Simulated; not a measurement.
**Al3Ni2: Ga on the Al sites**

These are results of DFT PBE, scalar-relativistic, plane waves, PAW, not measurements. Settings: 420 eV cutoff, 10×8×6 k-mesh, Gaussian smearing of 0.10 eV, no spin polarisation.

Starting point, cell and atoms relaxed:

```xyz
10
Lattice="-2.0214 3.5011 0.0000 0.0000 0.0000 4.9054 6.0641 3.5011 0.0000" Properties=species:S:1:pos:R:3 pbc="T T T"
Al    2.0214    3.5011    0.0000
Al    0.0000    0.0000    0.0000
Al    0.0000    2.3341    3.1768
Al    4.0427    2.3341    3.1768
Al    2.0214    1.1670    1.7286
Al    4.0427    4.6682    1.7286
Ni    0.0000    2.3341    0.7191
Ni    4.0427    2.3341    0.7191
Ni    2.0214    1.1670    4.1863
Ni    4.0427    4.6682    4.1863
```

Ga takes some of the 6 Al sites (atoms counted from 1 in the order above); cell and atoms are relaxed within the symmetry of each ordered start. The mixing energy is per mixed site over the two end members in this structure and cell, which needn't be the stable phases, so a gain doesn't show that the mixture is stable. These are small ordered cells, not random alloys.

End members: Al3Ni2 at 13.89 Å³/atom and Ga3Ni2 at 14.16 Å³/atom.

Q: Do Al and Ga mix with a gain or a cost in energy here?

A: It depends on the fraction and the order: 4.8 meV/site at x = 0.167 (sites 2), -8.8 meV/site at x = 0.500 (sites 2 3 6), 4.4 meV/site at x = 0.500 (sites 1 2 5), -10.2 meV/site at x = 0.667 (sites 3 4 5 6), -1.3 meV/site at x = 0.833 (sites 1 2 3 4 5).

Q: How well does Vegard's rule hold for the volume?

A: The excess over the straight line is +0.03 % at x = 0.167, -0.22 % at x = 0.500, -0.09 % at x = 0.500, -0.46 % at x = 0.667, -0.14 % at x = 0.833.

Cost: 7 runs of about 25 core-minutes in all, on Intel Xeon 6975P-C (Granite Rapids) (shared hosts).